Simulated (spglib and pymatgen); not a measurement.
**Al₂Pt structure problem**

```
CELL_PARAMETERS angstrom
      0.00000     2.94917     2.94917
      2.94917     0.00000     2.94917
      2.94917     2.94917     0.00000
ATOMIC_POSITIONS crystal
  Al 0.25000 0.25000 0.25000
  Al 0.75000 0.75000 0.75000
  Pt 0.00000 0.00000 0.00000
```

Q: Give the reciprocal lattice vectors (with 2π) and the volume of the Brillouin zone.

A: rows in 1/Å:
```
-1.0652   1.0652   1.0652
 1.0652  -1.0652   1.0652
 1.0652   1.0652  -1.0652
```

Zone volume 4.835 Å⁻³.

Q: Reduce the Γ-centred 8×8×8 Monkhorst–Pack mesh by symmetry and time reversal: how many points are left?

A: 29 of 512.

Q: Which high-symmetry points and path would a band plot use?

A: One answer among several that fit: the path of Hinuma et al. (seekpath, lattice type cF2): Γ–X, X–U, K–Γ, Γ–L, L–W, W–X.

```csv
point,k1,k2,k3
Γ,0.0000,0.0000,0.0000
X,0.5000,0.0000,0.5000
U,0.6250,0.2500,0.6250
K,0.3750,0.3750,0.7500
L,0.5000,0.5000,0.5000
W,0.5000,0.2500,0.7500
```

The structure is the DFT-relaxed one (GGA, GGA+U or r2SCAN) of Materials Project entry mp-1502. (spglib and pymatgen; tolerance 0.01 Å.)
